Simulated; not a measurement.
In2Se3:
```xyz
5
Lattice="3.3916 1.9582 0.0000 -3.3916 1.9582 0.0000 -0.0013 0.0000 9.1723" Properties=species:S:1:pos:R:3 pbc="T T T"
In    -1.1307     1.9582     1.8223
In     1.1295     1.9582     7.3500
Se     0.0000     0.0000     0.0000
Se    -1.1321     1.9582     6.0154
Se     1.1308     1.9582     3.1570
```

Relaxed with LDA.

Task: Which orbitals make up the states near the Fermi level in plane-wave PAW LDA?

Result: Within 0.5 eV of the Fermi level: Se 4p 87 %, In 5s 5 %, In 5p 5 %. Projections are on Löwdin-orthogonalised atomic valence shells; empty p or d shells of many metals are not among them.

Task: Tabulate the density of states.

Result: States/eV per cell of 5 atoms, in 0.25 eV bins, energy from the Fermi level.

```
E (eV)  total  Se 4p  In 5p  In 5s
------  -----  -----  -----  -----
-7.85    0.00   0.00   0.00   0.00
-7.60    0.00   0.00   0.00   0.00
-7.35    0.00   0.00   0.00   0.00
-7.10    0.00   0.00   0.00   0.00
-6.85    0.00   0.00   0.00   0.00
-6.60    0.00   0.00   0.00   0.00
-6.35    0.66   0.34   0.01   0.29
-6.10    1.78   0.89   0.04   0.79
-5.85    2.32   1.13   0.06   1.01
-5.60    4.37   2.08   0.17   1.78
-5.35    2.67   1.23   0.11   1.10
-5.10    1.34   0.60   0.04   0.53
-4.85    0.86   0.40   0.03   0.30
-4.60    1.31   0.73   0.27   0.19
-4.35    2.14   1.27   0.56   0.17
-4.10    2.26   1.39   0.56   0.17
-3.85    1.31   0.82   0.30   0.11
-3.60    1.70   1.12   0.42   0.09
-3.35    1.95   1.35   0.46   0.07
-3.10    2.76   2.00   0.62   0.06
-2.85    2.99   2.19   0.64   0.07
-2.60    3.89   2.86   0.77   0.12
-2.35    3.64   2.76   0.65   0.10
-2.10    3.73   2.91   0.58   0.10
-1.85    4.02   3.21   0.58   0.09
-1.60    4.57   3.72   0.63   0.08
-1.35    4.05   3.38   0.50   0.05
-1.10    3.77   3.27   0.36   0.04
-0.85    4.05   3.64   0.27   0.03
-0.60    4.56   4.20   0.21   0.02
-0.35    3.75   3.52   0.12   0.02
-0.10    1.70   1.53   0.06   0.07
0.15     0.30   0.12   0.05   0.11
0.40     0.50   0.20   0.09   0.18
0.65     0.65   0.27   0.12   0.23
0.90     0.74   0.31   0.13   0.27
1.15     0.87   0.36   0.15   0.31
1.40     1.11   0.48   0.18   0.40
1.65     1.26   0.55   0.19   0.45
1.90     1.16   0.51   0.17   0.41
2.15     1.15   0.50   0.15   0.41
2.40     1.48   0.64   0.16   0.56
2.65     3.84   1.73   0.31   1.51
2.90     2.62   1.16   0.21   1.03
3.15     0.33   0.09   0.09   0.09
3.40     0.44   0.05   0.25   0.02
3.65     0.82   0.11   0.48   0.03
3.90     1.42   0.20   0.82   0.05
4.15     1.67   0.26   0.96   0.05
4.40     2.51   0.39   1.50   0.06
4.65     1.82   0.30   1.08   0.04
```

Space group P-3m1 (La2O3 or Ni2Al3 type). The workflow started from a Materials Project entry (that database holds measured and hypothetical structures alike); the Crystallography Open Database copy checked does not list it. COD files the formula under space group No. 160, 166, 169, 170. Its standing as an ambient phase is unchecked. The cell was relaxed with LDA under the symmetry of its start; whether a distortion lowers the energy is not shown. A crystal of weakly bound layers computed without a dispersion correction: the cell and the soft elastic constants depend strongly on that. Spin–orbit coupling is left out wherever it is not named.

Potentials: the earlier of the program's two PAW sets. The files were generated under PBE; for other functionals the program regenerates the frozen cores, and for LDA and PBEsol the local potential too.
